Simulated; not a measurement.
Formation energies at 0 K from the unnamed program at the r²SCAN level (PAW), against the elements in the same set-up, with no fitted corrections:

```json
[
 {"phase": "LaIn3, Cu3Au type", "ΔH_f (eV/atom)": "-0.591"},
 {"phase": "La3In, Cu3Au type", "ΔH_f (eV/atom)": "-0.383"},
 {"phase": "LaIn2, Imma (La on 4e, In on 8h)", "ΔH_f (eV/atom)": "-0.665"},
 {"phase": "La2In, P6_3/mmc (La on 2a, La on 2d, In on 2c)", "ΔH_f (eV/atom)": "-0.483"},
 {"phase": "LaIn, CsCl type", "ΔH_f (eV/atom)": "-0.639"}
]
```

Q: Is LaIn, CsCl type stable against these phases and the elements?

A: The lowest competing mixture is 0.50 La2In + 0.50 LaIn2 (fractions of atoms) at -0.574 eV/atom, so it lies 65 meV/atom below it and is stable within this set. The full set behind this holds at least three quarters of the ordered compounds of these elements in the selection from the Crystallography Open Database that was checked; others could change the result.

Spin orders computed, not proven ground states: La2In, P6_3/mmc (La on 2a, La on 2d, In on 2c) ferromagnetic. Standing as an ambient phase not checked: LaIn, CsCl type; LaIn3, Cu3Au type; La3In, Cu3Au type; LaIn2, Imma (La on 4e, In on 8h); La2In, P6_3/mmc (La on 2a, La on 2d, In on 2c). All cells were relaxed under the symmetry of their starts (and spin orders); stability against distortions was not tested throughout. Scalar-relativistic: spin–orbit coupling is off unless named, which matters more the heavier the elements.

Potentials: the later of the program's two PAW sets.

Formation energies count from the lowest solids of the elements computed at the same level, not from gases.
